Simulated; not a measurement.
KLaGeS4:
Space group P2₁ (No. 4); a = 6.721 Å, b = 6.780 Å, c = 8.724 Å, α = γ = 90.00°, β = 107.19°

```
atom  site  symmetry       x       y       z
----  ----  --------  ------  ------  ------
K       2a         1  0.2681  0.9867  0.0654
La      2a         1  0.2318  0.0036  0.5543
Ge      2a         1  0.2202  0.4736  0.3159
S       2a         1  0.0154  0.7348  0.7305
S       2a         1  0.4172  0.4714  0.1567
S       2a         1  0.0225  0.7406  0.2849
S       2a         1  0.4117  0.4285  0.5693
```

Relaxed at zero pressure with the unnamed program at the r²SCAN level (PAW).

Problem. The volume is raised by 6 % and shape and atoms relax at that volume. What pressure results, and how do the axes share the change?

Solution. -1.0 GPa; a 1.2 %, b 1.6 %, c 2.5 %; the energy rises by 5 meV/atom.

Problem. The gap sampled on the k-mesh is 2.86 eV before. And after?

Solution. 2.93 eV.

Problem. Give the new structure.

Solution. 
Space group P2₁ (No. 4); a = 6.803 Å, b = 6.887 Å, c = 8.942 Å, α = γ = 90.00°, β = 106.10°

```json
[
 {"atom": "K", "site": "2a", "symmetry": "1", "x": "0.2687", "y": "0.9833", "z": "0.0682"},
 {"atom": "La", "site": "2a", "symmetry": "1", "x": "0.2303", "y": "0.0079", "z": "0.5533"},
 {"atom": "Ge", "site": "2a", "symmetry": "1", "x": "0.2274", "y": "0.4738", "z": "0.3227"},
 {"atom": "S", "site": "2a", "symmetry": "1", "x": "0.0072", "y": "0.7404", "z": "0.7241"},
 {"atom": "S", "site": "2a", "symmetry": "1", "x": "0.4261", "y": "0.4730", "z": "0.1672"},
 {"atom": "S", "site": "2a", "symmetry": "1", "x": "0.0346", "y": "0.7392", "z": "0.2957"},
 {"atom": "S", "site": "2a", "symmetry": "1", "x": "0.4144", "y": "0.4216", "z": "0.5664"}
]
```

The phase is kept; no other phase was compared at this pressure.

Space group P2_1. The first step of the workflow began from a Materials Project structure, measured or hypothetical; the Crystallography Open Database copy checked does not list it. Its standing as an ambient phase is unchecked. The r²SCAN relaxation kept the symmetry of its start; whether a distortion lowers the energy is not shown. Scalar-relativistic: spin–orbit coupling is off unless named, which matters more the heavier the elements.

Potentials: the later of the program's two PAW sets.
